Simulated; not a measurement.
# BiO₂: what symmetry allows forces and stress to be

```
CELL_PARAMETERS angstrom
0.00000 2.75570 2.75570
2.75570 0.00000 2.75570
2.75570 2.75570 0.00000
ATOMIC_POSITIONS crystal
Bi 0.00000 0.00000 0.00000
O 0.75000 0.75000 0.75000
O 0.31804 0.31804 0.18196
```

The calculation used DFT PBEsol, scalar-relativistic, plane waves, PAW.

Plane waves to 420 eV, a k mesh through Γ of 12×12×12 on the computed 3-atom cell and Gaussian smearing (0.10 eV); no spin polarisation.

This distorted cell has space group Imm2, with 4 operations.

**Question.** Without a calculation: in which directions can each atom feel a force?

**Answer.** A force must be left unchanged by every operation that keeps its atom in place, so it lies in the space that those operations leave fixed. Atoms that the group maps onto each other feel forces of one size.
| atom | site symmetry | operations at the site | equivalent to atom | allowed force (Cartesian) |
| --- | --- | --- | --- | --- |
| Bi1 | mm2 | 4 | 1 | along (0.00, 0.00, 1.00) |
| O2 | mm2 | 4 | 2 | along (0.00, 0.00, 1.00) |
| O3 | mm2 | 4 | 3 | along (0.00, 0.00, 1.00) |

That leaves 3 independent force components of 9, tied by 1 condition that the forces sum to zero, so 2 remain. A relaxation in this cell that keeps the symmetry moves the atoms in these directions alone.

**Question.** And the stress tensor?

**Answer.** It must be invariant under the point group, which leaves 3 independent components: yz, xz vanish; xx = yy.

**Question.** Do the computed values obey this?

**Answer.** Yes. Forces (eV/Å):
```
Bi1  0.000  0.000  0.658
O2   0.000  0.000  1.255
O3   0.000  0.000 -1.913
```

Stress (GPa, compression positive, xx yy zz yz xz xy): -1.78 -1.78 1.54 0.00 0.00 -4.29. The program imposes the same operations on density, forces and stress, so this confirms the analysis and is no independent test of the calculation.

Spin–orbit coupling is left out, which can shift energies with elements as heavy as these. 

Time and hardware: the PBEsol single point behind this (3 atoms in its input) took 38 s of wall time on one thread (processor not recorded). Launch command: `dft run input.yaml --threads 1 --pin off --max-ram 1331MiB --backend cpu --events-out ev --progress --plain --runs-dir out`. The program was a development build.
